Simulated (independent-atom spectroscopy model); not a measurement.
Simulated ion backscattering from a thin film (Rutherford cross sections with L'Ecuyer screening, mean atomic weights, no energy loss or resonances); ideal resolution, and atoms about as light as the ion give no peak. Conditions: 2 MeV ⁴He ions, scattering angle 165°.

**Question.** Which composition gives this spectrum?

```
energy (keV)  relative intensity
        1688                39.7
        1725               100.0
```

In this model the signal per atom, relative to the largest, is 0.795 for the peak at 1688, 1.00 for the peak at 1725.

A. Nb₂Pd
B. NbPd₂
C. Nb₃Pd₄
D. NbPd₃

**Answer.** B. Assignments: 1688 Nb, 1725 Pd. Intensity over signal per atom gives Nb 39.7/0.795 ≈ 50, Pd 100.0/1.00 ≈ 100, in the ratio 1 : 2.
